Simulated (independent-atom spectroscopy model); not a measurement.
Calculated for a thin film: kinematic factor at the mean atomic weight, Rutherford cross section in the laboratory frame with L'Ecuyer screening, area = atoms × cross section. Energy loss, isotope splitting and nuclear resonances are left out, resolution is ideal, and atoms about as light as the ion give no peak. Conditions: 0.3 MeV ¹H ions, scattering angle 170°.

Q: Which composition gives this spectrum?

```csv
energy (keV),relative intensity
233.6,13.1
276.0,29.6
290.1,100.0
```

In this model the signal per atom, relative to the largest, is 0.0261 for the peak at 233.6, 0.197 for the peak at 276.0, 1.00 for the peak at 290.1.

A. Ti₃Sn₇O₂₀
B. Ti₇Sn₃O₂₀
C. Ti₃Sn₂O₁₀
D. TiSn₂O₄

A: C. Assignments: 233.6 O, 276.0 Ti, 290.1 Sn. Intensity over signal per atom gives O 13.1/0.0261 ≈ 500, Ti 29.6/0.197 ≈ 150, Sn 100.0/1.00 ≈ 100, in the ratio 10 : 3 : 2.
